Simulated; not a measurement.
## Is this SiGe4 stable against decomposition?

Computed with DFT PBE, scalar-relativistic, plane waves, PAW. All cells share a 420 eV cutoff and Γ-centred k meshes spaced at most about 0.3 Å⁻¹ (about 0.25 or finer for metals, 2π included). No spin polarisation.

Energies over the elements count from the elements' standard structures at the same level, with no fitted energy shifts.

Temperature and zero-point effects are left out.

The competitors are the elements and 3 reference phases of this chemical system (from databases or known types: Si7Ge, SiGe, SiGe2), relaxed at the same level; other known phases may be missing.

The candidate was reached from: random cell.

```cif
data_structure
_symmetry_space_group_name_H-M 'P 1'
_symmetry_Int_Tables_number 1
_cell_length_a 3.8503
_cell_length_b 3.8503
_cell_length_c 8.3872
_cell_angle_alpha 90.000
_cell_angle_beta 90.000
_cell_angle_gamma 120.000
_cell_volume 107.68
loop_
_atom_site_label
_atom_site_type_symbol
_atom_site_fract_x
_atom_site_fract_y
_atom_site_fract_z
_atom_site_occupancy
Si1 Si 0.00000 0.00000 0.00000 1
Ge1 Ge 0.33333 0.66667 0.81341 1
Ge2 Ge 0.66667 0.33333 0.18659 1
Ge3 Ge 0.00000 0.00000 0.65680 1
Ge4 Ge 0.00000 0.00000 0.34319 1
```

Problem. Into what would it decompose?

Solution. Its formation energy is 0.315 eV/atom. The lowest competing mixture at this composition is this:

```csv
phase,space group,source,share of atoms,ΔE_f (eV/atom)
Si,-,element,0.2000,-0.0007
Ge,-,element,0.8000,-0.0032
```

The lowest database cells of Si (-0.0007) and Ge (-0.0032) lie slightly below the reference, hence the non-zero entries.

The mixture lies at -0.003 eV/atom, and the candidate lies 0.32 eV/atom above it. The candidate matches no cell in the subsets of the Crystallography Open Database and the Materials Project at hand. The margin is far too high for a likely synthesis.
